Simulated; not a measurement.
Simulated powder pattern, Ag Kα, λ = 0.560885 Å (kinematic, ideal powder, no thermal factors, no anomalous dispersion; the 30 strongest lines at most, above 1 %, up to 2θ = 30°):

```csv
2θ (°),I/Imax (%)
8.00,100
11.32,12
13.88,1.5
16.04,37
17.95,41
19.68,5.3
22.76,21
24.16,18
25.49,2.5
27.97,6.3
29.13,7.0
```

The pattern belongs to a structure relaxed with the unnamed program at the PBEsol level (PAW).

The compound is ScF3.

**Question.** Give the crystal system and the lattice parameters.

**Answer.** cubic, Pm-3m; a = 4.020 Å.

The workflow started from an entry of the Crystallography Open Database (COD, 300 K), which files this formula under 4 space groups. Its standing as an ambient phase is unchecked. The cell was relaxed with PBEsol under the symmetry of its start; its stability against distortions is not shown here. No spin polarisation was allowed.

Potentials: the later of the program's two PAW sets.
